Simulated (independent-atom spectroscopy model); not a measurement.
Calculated: angle-resolved photoelectron peak ratio of a uniform film on a substrate, with effective attenuation lengths from TPP-2M inelastic mean free paths (nominal band gaps) corrected for elastic scattering by the single-scattering albedo, Dirac-Hartree-Slater cross sections, magic-angle geometry in the dipole approximation. Angles are from the surface normal. Film TiN (4.75 g/cm³) on Si (2.33 g/cm³), photon energy 9251.7 eV, peaks Ti 1s (film) and Si 1s (substrate).

Attenuation lengths: 5.91 nm for the film peak in the film, 9.56 nm for the substrate peak in the film and 12.1 nm in the substrate.

Task: The model is R = R∞·[1 − exp(−d/(L_f cos θ))]/exp(−d/(L_s cos θ)), with L_f and L_s the lengths of the film and substrate peaks in the film, and R∞ = 2.438 the ratio of the two bulk signals. How thick is the film?

| emission angle (°) | film/substrate ratio |
| --- | --- |
| 0 | 10.8 |
| 10 | 11.1 |
| 20 | 12.1 |
| 30 | 14.1 |
| 40 | 18.2 |
| 45 | 21.8 |
| 50 | 27.5 |
| 55 | 37.2 |

Result: d = 15 nm. At normal emission 1 − exp(−d/L_f) = 0.921 and exp(−d/L_s) = 0.208, which gives R ≈ 10.8.
